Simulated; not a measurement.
# Trial inputs on CrB₂

The reference input for the program (plane-wave DFT with PAW):

```yaml
crystal:
  lattice:
    - [2.9700019705, 0.0, 0.0]
    - [-1.4850009853, 2.5720971558, 0.0]
    - [0.0, 0.0, 3.07]
  atoms:
    - { symbol: Cr, position: [0.0, 0.0, 0.0], spin: 3.0 }
    - { symbol: B, position: [0.3333333333, 0.6666666667, 0.5] }
    - { symbol: B, position: [0.6666666667, 0.3333333333, 0.5] }
basis:
  ecutwfc: 420
kpoints:
  mp_grid: { grid: [6, 6, 6] }
hamiltonian:
  xc: pbe
scf:
  occupations: { method: gaussian, width: 0.1 }
  lower_state_search: "off"
output:
  forces: true
  stress: true
  eigenvalues: true
  populations: true
magnetization:
  spin_polarized: true
```

Command:

```bash
dft run input.yaml --threads 1 --pin off --max-ram 1331MiB --backend cpu --events-out ev --progress --plain --runs-dir out
```

The run converges in 15 SCF iterations on 28 irreducible k-points: pressure -3.79 GPa, no gap, cell moment 1.33 μB.

These settings were drawn at random to show what each does; none of the numbers is a converged property of the crystal. Each trial's input is given as a difference from the reference's; energies are extrapolated to zero smearing where there is one, and pressure is positive in compression.

Trial 1:

```diff
 crystal:
   atoms:
-    - { symbol: Cr, position: [0.0, 0.0, 0.0], spin: 3.0 }
+    - { symbol: Cr, position: [0.0, 0.0, 0.0], spin: 1.37 }
 kpoints:
-  mp_grid: { grid: [6, 6, 6] }
+  mp_grid: { grid: [3, 3, 1] }
```

The run converges in 13 SCF iterations on 3 irreducible k-points: energy 542 meV per atom above the reference, pressure 7.45 GPa, no gap, cell moment 2.00 μB.

Trial 2:

```diff
 kpoints:
-  mp_grid: { grid: [6, 6, 6] }
+  mp_grid: { grid: [3, 3, 2] }
 scf:
+  max_iter: 66
 magnetization:
-  spin_polarized: true
+  spin_polarized: false
+relax:
+  adjacent_minimum: "off"
+  f_tol: 0.003
+  max_steps: 30
```

The program refuses the input:

```text
Error: inconsistent input (magnetization.spin_polarized): false but per-atom `spin:`, `per_species`, `initial_magnetization`, `magnetic_field`, or `spin_locking` is set
```


```diff
 crystal:
   atoms:
-    - { symbol: Cr, position: [0.0, 0.0, 0.0], spin: 3.0 }
+    - { symbol: Cr, position: [0.0, 0.0, 0.0], spin: 1.37 }
 magnetization:
-  spin_polarized: false
+  spin_polarized: true
```

The relaxation ends after 1 step and 11 SCF iterations, 0.00 meV per atom in free energy under its start, at 7.82 Å³/atom: energy 18.0 meV per atom above the reference, pressure -1.31 GPa, no gap, cell moment 1.67 μB. It warns that the SCF threshold is loose for the stress.

Trial 3 (origin moved):

```diff
 crystal:
   atoms:
-    - { symbol: Cr, position: [0.0, 0.0, 0.0], spin: 3.0 }
-    - { symbol: B, position: [0.3333333333, 0.6666666667, 0.5] }
-    - { symbol: B, position: [0.6666666667, 0.3333333333, 0.5] }
+    - { symbol: Cr, position: [0.985, 0.764, 0.547], spin: 1.37 }
+    - { symbol: B, position: [1.3183333333, 1.4306666667, 1.047] }
+    - { symbol: B, position: [1.6516666667, 1.0973333333, 1.047] }
```

The run converges in 18 SCF iterations on 28 irreducible k-points: the reference's energy to 0.01 meV per atom, pressure -3.79 GPa, no gap, cell moment 1.33 μB.

Trial 4 (volume scaled):

```diff
 crystal:
   lattice:
-    - [2.9700019705, 0.0, 0.0]
-    - [-1.4850009853, 2.5720971558, 0.0]
-    - [0.0, 0.0, 3.07]
+    - [2.7115541997, 0.0, 0.0]
+    - [-1.3557770999, 2.3482748207, 0.0]
+    - [0.0, 0.0, 2.8028504613]
   atoms:
-    - { symbol: Cr, position: [0.0, 0.0, 0.0], spin: 3.0 }
+    - { symbol: Cr, position: [0.0, 0.0, 0.0], spin: 1.37 }
 basis:
-  ecutwfc: 420
+  ecutwfc: 540
```

The run converges in 24 SCF iterations on 28 irreducible k-points: energy 487 meV per atom above the reference, pressure 113 GPa, no gap, cell moment 0.20 μB.

Trial 5:

```diff
 crystal:
   atoms:
-    - { symbol: Cr, position: [0.0, 0.0, 0.0], spin: 3.0 }
+    - { symbol: Cr, position: [0.0, 0.0, 0.0], spin: 1.37 }
 basis:
+  ecutrho_ratio: 2
 hamiltonian:
-  xc: pbe
+  xc: pbesol
 scf:
-  occupations: { method: gaussian, width: 0.1 }
+  occupations: { method: fermi_dirac, width: 0.038 }
+  max_iter: 69
```

The run converges in 16 SCF iterations on 28 irreducible k-points: pressure -10.96 GPa, no gap, cell moment 1.22 μB. It warns that the density cutoff lies under the recommended one.

Trial 6:

```diff
 crystal:
   atoms:
-    - { symbol: Cr, position: [0.0, 0.0, 0.0], spin: 3.0 }
+    - { symbol: Cr, position: [0.0, 0.0, 0.0] }
 hamiltonian:
-  xc: pbe
+  xc: lda
 scf:
-  lower_state_search: "off"
+  convergence: { dr2_threshold: "1e-10 eV" }
 output:
-  populations: true
-magnetization:
-  spin_polarized: true
```

The run converges in 8 SCF iterations on 28 irreducible k-points: pressure -21.79 GPa, no gap.

Trial 7:

```diff
 crystal:
   atoms:
-    - { symbol: Cr, position: [0.0, 0.0, 0.0], spin: 3.0 }
+    - { symbol: Cr, position: [0.0, 0.0, 0.0], spin: 1.37 }
 kpoints:
-  mp_grid: { grid: [6, 6, 6] }
+  mp_grid: { grid: [3, 3, 1] }
 hamiltonian:
+  hubbard: { sites: [{ species: Cr, l: d, u_eff: 3.0 }] }
```

The run converges in 46 SCF iterations on 3 irreducible k-points: pressure 13.08 GPa, gap on the sampled k-points 0.91 eV (the reference is a metal, so it comes from the sampling or the changed settings), cell moment 2.00 μB. Under a U the state reached may not be the lowest.

Trial 8 (origin moved):

```diff
 crystal:
   atoms:
-    - { symbol: Cr, position: [0.0, 0.0, 0.0], spin: 3.0 }
-    - { symbol: B, position: [0.3333333333, 0.6666666667, 0.5] }
-    - { symbol: B, position: [0.6666666667, 0.3333333333, 0.5] }
+    - { symbol: Cr, position: [0.076, 0.78, 0.269], spin: 1.37 }
+    - { symbol: B, position: [0.4093333333, 1.4466666667, 0.769] }
+    - { symbol: B, position: [0.7426666667, 1.1133333333, 0.769] }
 kpoints:
-  mp_grid: { grid: [6, 6, 6] }
+  mp_grid: { grid: [3, 3, 2] }
+  band_path: { path: [VBM, CBM], npoints: 5 }
 scf:
-  occupations: { method: gaussian, width: 0.1 }
+  occupations: { method: cold, width: 0.074 }
```

The run converges in 11 SCF iterations on 6 irreducible k-points: energy 18.3 meV per atom above the reference, pressure -1.31 GPa, no gap, cell moment 1.67 μB. It warns that the state wasn't tested for a lower one.

Wall-clock times with 3 atoms in the input, where recorded: LDA single point, 1.9 s; PBE relaxation, 2.4 s; PBE single point (5 runs), 2 to 10 s each; PBE+U single point, 8 s; PBEsol single point, 8.6 s. They ran on one thread (processor not recorded). Each time covers all that its run computed. The program was a development build.
